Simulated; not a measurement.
BaFe₂P₂ (I4/mmm), relaxed with PBE (plane waves, PAW): a = b = 3.8166 Å, c = 12.3057 Å, α = β = γ = 90.00°.

| Item | Result |
|---|---|
| ΔH_f (eV/atom) | -0.85 |

**Question.** The same phase is relaxed and computed with r²SCAN in the same code. What are the cell and these values now?

**Answer.** a = 3.7887 Å, b = 3.7887 Å, c = 12.3523 Å, α = 90.00°, β = 90.00°, γ = 90.00°.

- ΔH_f (eV/atom): -0.73

Standing as an ambient phase not checked: BaFe2P2, I4/mmm (Ba on 2a, Fe on 4d, P on 4e). All cells were relaxed under the symmetry of their starts (and spin orders); stability against distortions was not tested throughout. Rows with no word on spin ran without spin polarisation. Spin–orbit coupling is left out wherever it is not named.

Potentials: the later of the program's two PAW sets.

The program is a plane-wave DFT code.

Formation energies count from the lowest solids of the elements computed at the same level, not from gases.
